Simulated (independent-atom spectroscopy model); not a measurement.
# X-ray reflectivity of Ag / GaAs

Calculated: specular X-ray reflectivity by Parratt recursion with Névot-Croce roughness and Henke factors; no beam divergence or background; θ is the grazing angle of incidence, not 2θ. Photon energy 6930.3 eV; layers from the top.

| layer | density (g/cm³) | thickness (nm) | roughness of its top (nm) |
| --- | --- | --- | --- |
| Ag | 10.35 | 6.09 | 0.86 |
| GaAs | 5.32 | substrate | 0.51 |

(θ (°), log₁₀ R): (0.100, -0.02), (0.150, -0.03), (0.200, -0.05), (0.250, -0.06), (0.300, -0.09), (0.350, -0.13), (0.400, -0.27), (0.450, -0.39), (0.500, -0.53), (0.550, -0.68), (0.600, -0.86), (0.650, -1.06), (0.700, -1.29), (0.750, -1.55), (0.800, -1.85), (0.850, -2.20), (0.900, -2.64), (0.950, -3.18), (1.000, -3.57), (1.050, -3.38), (1.100, -3.15), (1.150, -3.02), (1.200, -2.97), (1.250, -2.98), (1.300, -3.02), (1.350, -3.11), (1.400, -3.22), (1.450, -3.37), (1.500, -3.56), (1.550, -3.79), (1.600, -4.08), (1.650, -4.45), (1.700, -4.95), (1.750, -5.49), (1.800, -5.36), (1.850, -5.02), (1.900, -4.82), (1.950, -4.71), (2.000, -4.67), (2.050, -4.67)

The reflectivity stays below one half from 0.45° on. Away from its ends the grid shows 2 minima deeper than 0.02 in log₁₀ R, and log₁₀ R is -4.7 at 2.05°.
